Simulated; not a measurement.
# Energy ranking of TaOF structures

The calculation used an electronic-structure code, DFT PBE, scalar-relativistic, plane waves, PAW. Settings: cutoff 420 eV, Γ-centred meshes spaced at most about 0.3 Å⁻¹, and about 0.25 Å⁻¹ or finer for metals (2π included), Gaussian smearing. No spin polarisation.

Energies over the elements count from the elements' standard structures at the same level (F₂, O₂ as molecules), with no fitted energy shifts.

These are static total energies at zero pressure. Larger cells and other orderings weren't all tried, so the list isn't exhaustive. No dispersion correction is applied, so the spacing and binding between layers, chains or molecules are poorly described (P-1, P4/nmm at 16.3 Å³/atom), and this can change margins and order among such cells. These runs have no spin–orbit coupling, which can matter for Ta.

Invented guesses were relaxed alike, and ends that match in structure were merged. ΔE counts from the first row. Coordination counts F or O atoms around Ta (for each partner element, those within 1.25 times its shortest distance or 1.15 times the sum of covalent radii, where it is the nearest in units of that sum or under 1.3; a plus sign parts groups by distance over the sum of covalent radii). The ends were matched against large subsets of the Crystallography Open Database and the Materials Project, so a missing match doesn't prove that a structure is unreported.

```
#                                        reached from  type and space group  atoms  Å³/atom  coordination  ΔE (meV/atom)  gap on mesh (eV)  in databases
1  a relaxed cell, shaken at random and relaxed again           P-1 (No. 2)      6     15.9          Ta 5              0              0.00      no match
2                                  TiOF type (P4/mmm)      P4/mmm (No. 123)      3     12.4          Ta 6             46              0.00      no match
3                                  TaBeB type (P-6m2)       P-6m2 (No. 187)      3     10.8        Ta 3+6            341              0.00      no match
4                                NiAsRh type (P4/nmm)      P4/nmm (No. 129)      6     16.3          Ta 5            380              0.00      no match
5                                TbMnSi type (P4/nmm)      P4/nmm (No. 129)      6     10.0          Ta 9            578              0.00      no match
6                                 SrCuGe type (P-6m2)       P-6m2 (No. 187)      3     10.4        Ta 3+6            721              0.00      no match
7                                 NdNiAs type (P-6m2)       P-6m2 (No. 187)      3     10.5         Ta 12           1486              0.00      no match
8                               GdCoC type (P4_2/mmc)    P4_2/mmc (No. 131)      6     13.9        Ta 2+8           2065              0.00      no match
```

The lowest: Space group P-1 (No. 2), triclinic, a = 2.840 Å, b = 4.033 Å, c = 8.306 Å, α = 89.7°, β = 89.4°, γ = 90.0°. Ta has 1 F at 1.85 Å, 2 O at 2.09 Å, 2 O at 2.27 Å and 2 Ta at 2.84 Å; O has 2 Ta at 2.09 Å and 2 Ta at 2.27 Å; around F lies 1 Ta at 1.85 Å. Its energy over the elements is −2.23 eV/atom. A negative formation energy is needed for stability but isn't enough: competing phases decide. An observed structure of this formula, if there is one, may be missing.

```yaml
crystal:
  lattice:
    - [2.84026, 0.00000, 0.00000]
    - [0.00003, 4.03276, 0.00000]
    - [-0.08385, -0.03891, 8.30587]
  atoms:
    - { symbol: Ta, position: [0.24599, 0.74822, 0.86136] }
    - { symbol: Ta, position: [0.75401, 0.25178, 0.13864] }
    - { symbol: O, position: [0.75219, 0.75099, 0.07413] }
    - { symbol: O, position: [0.24781, 0.24901, 0.92587] }
    - { symbol: F, position: [0.23954, 0.74927, 0.63809] }
    - { symbol: F, position: [0.76046, 0.25073, 0.36191] }
```

The second: Space group P4/mmm (No. 123), tetragonal, a = 2.984 Å, c = 4.185 Å. Ta has 2 F at 2.09 Å, 4 O at 2.11 Å and 4 Ta at 2.98 Å; O is surrounded by 4 Ta at 2.11 Å; F has 2 Ta at 2.09 Å. Counting F or O atoms around Ta, the first has Ta 5 and the second has Ta 6. Shaken at random and relaxed again, row 4 falls into row 1, 0.38 eV/atom lower, so it is a saddle point or a shallow minimum. Cells without such a test can be saddle points. Some candidate types were left out of the draw beforehand, so a known form may be missing.
